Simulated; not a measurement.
## Does relaxation matter for the field gradients of PbSe with indium replacing Pb?

Start: a supercell of PbSe (rock salt type, Fm-3m) built from a COD entry, with all atoms left at the host's positions.

Space group Fm-3m (No. 225); a = 18.3639 Å.

```
site  Wyckoff  site symmetry       x       y       z
  In       4a           m-3m  0.0000  0.0000  0.0000
 Pb2      48h           m.m2  0.1667  0.1667  0.0000
 Pb5      32f            .3m  0.3333  0.1667  0.1667
Pb15      24e           4m.m  0.5000  0.5000  0.3333
Se28      32f            .3m  0.1667  0.1667  0.1667
Se30      24e           4m.m  0.5000  0.5000  0.1667
Se32      48i           m.m2  0.5000  0.3333  0.3333
Se41       4b           m-3m  0.5000  0.5000  0.5000
```

One atom of each set is listed; the run and its k-mesh use a cell of 54 atoms with edges of 12.99, 12.99, 12.99 Å.

Computed with an electronic-structure code: DFT, PBE, plane waves and PAW, scalar-relativistic, 420 eV cutoff, Γ-centred 2×2×2 k-points, Fermi–Dirac smearing 0.01 eV, cell charge +1.

The largest force at the start is 0.42 eV/Å. Relaxing the ions at fixed cell moves them by 0.200 Å at most (atom 34, Se) and 0.068 Å rms.

```tsv
site	moved (Å)	first shell before	first shell after	V_zz before (10²¹ V/m²)	η before
In	0.000	6 Se at 3.06 Å	6 Se at 2.86 Å	0.00	–
Pb2	0.004	6 Se at 3.06 Å	6 Se at 3.05–3.07 Å	-0.71	0.59
Pb5	0.010	6 Se at 3.06 Å	6 Se at 3.06–3.07 Å	0.084	0.00
Pb15	0.027	6 Se at 3.06 Å	6 Se at 3.04–3.23 Å	0.55	0.00
Se28	0.010	6 Pb at 3.06 Å	6 Pb at 3.05–3.06 Å	0.36	0.00
Se30	0.200	5 Pb at 3.06 Å, 1 In at 3.06 Å	1 In at 2.86 Å, 5 Pb at 3.07–3.23 Å	6.09	0.00
Se32	0.023	6 Pb at 3.06 Å	6 Pb at 3.04–3.07 Å	-0.65	0.71
```

Question: What are V_zz and η after the relaxation?

Answer: 

| site | V_zz after | η after | change of V_zz |
| --- | --- | --- | --- |
| In | 0.00 | – | 0.00 |
| Pb2 | -1.96 | 0.97 | -1.25 |
| Pb5 | -0.044 | 0.00 | -0.13 |
| Pb15 | 11.54 | 0.00 | +10.99 |
| Se28 | 0.11 | 0.00 | -0.25 |
| Se30 | 7.29 | 0.00 | +1.20 |
| Se32 | -1.04 | 0.92 | -0.39 |

The largest change of V_zz is on Pb15, from 0.55 to 11.54. In per cent, |V_zz| changes by +20 on Se (all sites that start above 2). Where |V_zz| stays above 0.1 and the axes keep their order, η moves most on Se32, from 0.71 to 0.92. On Pb2 V_xx and V_yy change places (or their axes turn by over 50°), so the two values of η hide a larger change. V_zz changes sign on Pb5 (same axis). Other sites without a gradient aren't listed. The electronic state changes along with the positions (a gap opens), so the changes aren't those of geometry alone.

The defect repeats with the cell of 54 atoms, so it feels its images: sites between two images don't show the values beside a lone defect, and zeros or small values of η there can come from the images' arrangement. A uniform background compensates the cell's charge. Spin–orbit coupling is left out, which by the program's warning shifts gradients at and beside heavy atoms such as Pb by some per cent, and by up to a factor of two.
Before: The run isn't spin-polarised, and a state with spin may lie lower. The defect cell has no gap above 0.1 eV on its mesh, so the values can hang on the smearing and the k-mesh. The neighbours have not yet relaxed around the defect (largest force 0.42 eV/Å), so a real crystal will differ.
After: The relaxation keeps the site symmetry m-3m of the start, so the impurity can't leave its site; a start off the site could end lower. With a gap of 0.2 eV on this mesh, small gradients can still move by 0.1 × 10²¹ V/m² or more as the k-mesh gets denser.

Run times: of two timed runs behind this (inputs of 54 atoms), the shorter took 2.2 min of wall time and the longer 6 min, on 4 threads of Arm Neoverse V1. Launch command: `dft run input.yaml --threads 4 --pin off --max-ram 10240MiB --backend cpu --events-out ev --progress --plain --runs-dir out`. The machines were shared with other jobs. The program was a development build.
